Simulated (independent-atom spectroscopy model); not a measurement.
Calculated for a thin film: kinematic factor at the mean atomic weight, Rutherford cross section in the laboratory frame with L'Ecuyer screening, area = atoms × cross section. Energy loss, isotope splitting and nuclear resonances are left out, resolution is ideal, and atoms about as light as the ion give no peak. Conditions: 2 MeV ⁴He ions, scattering angle 170°.

Q: Which composition gives this spectrum?

```tsv
energy (keV)	relative intensity
1607	50.6
1668	35.7
1714	100.0
```

In this model the signal per atom, relative to the largest, is 0.506 for the peak at 1607, 0.713 for the peak at 1668, 1.00 for the peak at 1714.

A. Sr₂Ge₃Rh₃
B. Sr₂Ge₂Rh
C. Sr₂Ge₄Rh
D. SrGe₂Rh₂

A: D. Assignments: 1607 Ge, 1668 Sr, 1714 Rh. Intensity over signal per atom gives Ge 50.6/0.506 ≈ 100, Sr 35.7/0.713 ≈ 50, Rh 100.0/1.00 ≈ 100, in the ratio 2 : 1 : 2.
